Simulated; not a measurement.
RbCl:
```
CELL_PARAMETERS angstrom
      3.88706     0.00000     0.00000
      0.00000     3.88706     0.00000
      0.00000     0.00000     3.88706
ATOMIC_POSITIONS crystal
  Rb 0.00000 0.00000 0.00000
  Cl 0.50000 0.50000 0.50000
```

Relaxed with PBEsol.

Give charges and volumes of the independent atoms from Bader basins, plane-wave PAW PBEsol.



```tsv
atom	Bader charge (e)	Bader volume (Å³)
Rb1	+0.83	26.1
Cl2	-0.83	32.6
```

Space group Pm-3m (CsCl type). The workflow started from a Materials Project entry (that database holds measured and hypothetical structures alike); the Crystallography Open Database files this formula in space group No. 221, but the cells were not matched. It is not the phase usual at ambient conditions (space group No. 225). Symmetry was held in the PBEsol relaxation; its stability against distortions is not shown here.

Potentials: the later of the program's two PAW sets.
